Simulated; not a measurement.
Method: DFT PBE, scalar-relativistic, plane waves, PAW. Settings: cutoff 420 eV, Γ-centred meshes no coarser than 0.19 Å⁻¹ for metals and 0.3 Å⁻¹ for insulators (2π included), Gaussian smearing.

All energies are static (0 K, no zero-point motion). The comparison covers the computed candidates alone. The k mesh leaves about 4 meV/atom of noise in metals. Spin–orbit coupling is left out. No run is spin-polarised.

(1) Order these relaxed structures of Hf2Os by energy, lowest first, with the energy over the lowest of them.
A. Space group Fm-3m (No. 225), cubic, a = 6.405 Å. Around Hf lie 4 Os at 2.77 Å and 6 Hf at 3.20 Å; Os has 8 Hf at 2.77 Å.
B. Space group P6_3/mmc (No. 194), hexagonal, a = 3.501 Å, c = 12.004 Å. Hf is coordinated by 3 Os at 2.66 Å, 3 Hf at 3.24 Å and 7 Hf at 3.47–3.50 Å; Os has 6 Hf at 2.66 Å.

Answers

(1) A (0 meV/atom), B (303 meV/atom).

Timing: 4 of the runs behind this (PBE cell relaxation; inputs of 2 to 6 atoms) needed 14 to 54 s of wall time each, on 1 to 8 threads of Intel Xeon 6975P-C (Granite Rapids) or Intel Xeon at 2.7 GHz (where recorded). Some hosts were shared, and the program was a development build.
